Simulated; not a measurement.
Crystals of one structure type (simple cubic) and one family of elements, relaxed and computed with PBE in a plane-wave PAW code.

```
crystal  V (Å³/atom)  B₀ by P(V) fit (GPa)
-------  -----------  --------------------
Ru             15.83                     ?
Mo             17.66                   191
Pd             17.86                   121
Ag             20.79                  67.0
```

Fit a straight line to ln B₀ against ln V and predict the withheld value.

Least squares on the 3 shown rows: ln B₀ = -5.34 × ln V + (20.394), with a scatter of 16 %. For Ru this gives 283. The run itself gave 221, further off than the scatter of the fitted rows. That says little about Ru itself: a line through three points is loosely fixed, and Ru lies outside their range of volumes. Mo and Pd, with nearly the same volume but 191 and 121 GPa, show that volume alone does not set B₀.

Constructed cells (a structure type filled with these elements, in neither database checked): Ru, simple cubic; Mo, simple cubic; Pd, simple cubic; Ag, simple cubic. Not the usual ambient phase: Ru, simple cubic; Mo, simple cubic; Pd, simple cubic; Ag, simple cubic. All cells were relaxed under the symmetry of their starts (and spin orders); stability against distortions was not tested throughout. Rows with no word on spin ran without spin polarisation. Spin–orbit coupling is left out wherever it is not named.

Potentials: the later of the program's two PAW sets.
